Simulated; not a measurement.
Bi:
```
CELL_PARAMETERS angstrom
      6.64221     0.00000     0.00000
      0.00000     6.64221     0.00000
      0.00000     0.00000    34.00000
ATOMIC_POSITIONS crystal
  Bi 0.00000 0.00000 0.50000
  Bi 0.50000 0.50000 0.50000
  Bi 0.15917 0.65917 0.55430
  Bi 0.84083 0.34083 0.55430
  Bi 0.34083 0.15917 0.44570
  Bi 0.65917 0.84083 0.44570
```
Free-standing layer in the xy plane with vacuum along z and no interaction between images.

Relaxed with PBE. Special points in fractions of this cell's reciprocal vectors: M (0.500, 0.500, 0.000); Γ (0.000, 0.000, 0.000); X (0.000, 0.500, 0.000).

Problem. List the band energies nearest the Fermi level at these points for plane-wave PAW PBE.

Solution. In eV from the Fermi level; about four levels below and three above (degenerate sets whole), none deeper than 8.9 eV; points with the same levels are listed once.

```
k                    below                above
-  -----------------------  -------------------
M  -2.03 -2.03 -1.95 -1.95  0.01 0.01 0.90 0.90
Γ  -2.10 -2.10 -1.72 -1.14  0.00 0.33 0.51 0.51
X  -1.43 -1.43 -0.02 -0.02  0.59 0.59 1.29 1.29
```

Space group P-42_1m. The layer was typed in or built on a layer type; whether it exists free-standing was not checked. The PBE relaxation kept the symmetry of its start; its stability against distortions is not shown here. Scalar-relativistic: spin–orbit coupling is off unless named, which matters more the heavier the elements.

Potentials: the later of the program's two PAW sets.
